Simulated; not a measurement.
TiCo:
```
CELL_PARAMETERS angstrom
      2.98868     0.00000     0.00000
      0.00000     2.98868     0.00000
      0.00000     0.00000     2.98868
ATOMIC_POSITIONS crystal
  Ti 0.00000 0.00000 0.00000
  Co 0.50000 0.50000 0.50000
```
The run started spin-polarised and ended ferrimagnetic, with the Ti moment opposite to that of Co.

Relaxed with r²SCAN. Special points in fractions of this cell's reciprocal vectors: Γ (0.000, 0.000, 0.000); X (0.000, 0.500, 0.000); M (0.500, 0.500, 0.000); R (0.500, 0.500, 0.500).

Task: List the band energies nearest the Fermi level at these points for plane-wave PAW r²SCAN.

Result: In eV from the Fermi level; about four levels below and three above (degenerate sets whole), none deeper than 8.9 eV; points with the same levels are listed once.

| k | below | above |
|---|---|---|
| Γ ↑ | -4.73 -4.73 -2.35 -2.35 -2.35 | 0.57 0.57 2.91 2.91 2.91 |
| X ↑ | -2.51 -2.51 -2.05 -1.24 -0.29 | 0.87 0.87 2.53 |
| M ↑ | -3.15 -3.15 -2.38 -1.28 | 0.63 0.63 1.32 |
| R ↑ | -2.36 -2.36 -2.07 -2.07 -2.07 | 3.70 3.70 6.96 |
| Γ ↓ | -3.41 -3.41 -1.41 -1.41 -1.41 | 1.62 1.62 2.88 2.88 2.88 |
| X ↓ | -1.52 -1.52 -1.14 -0.97 -0.92 | 0.68 0.68 1.53 |
| M ↓ | -4.41 -3.99 -2.44 -2.44 | 0.20 0.20 1.09 |
| R ↓ | -2.54 -2.54 -2.54 -2.35 -2.35 -2.35 | 1.13 1.13 3.24 3.24 |

Space group Pm-3m (CsCl type). Symmetry was held in the r²SCAN relaxation. Spin order of the final state: ferrimagnetic, chosen from 4 collinear starts compared on coarse meshes (ties went to the first, and starts can fall back to one state), not a proven ground state. Other orbital occupations within this spin state were not tried. For itinerant 3d metals, meta-GGAs of the SCAN family and hybrids are commonly reported to give too large moments.

Potentials: the later of the program's two PAW sets.
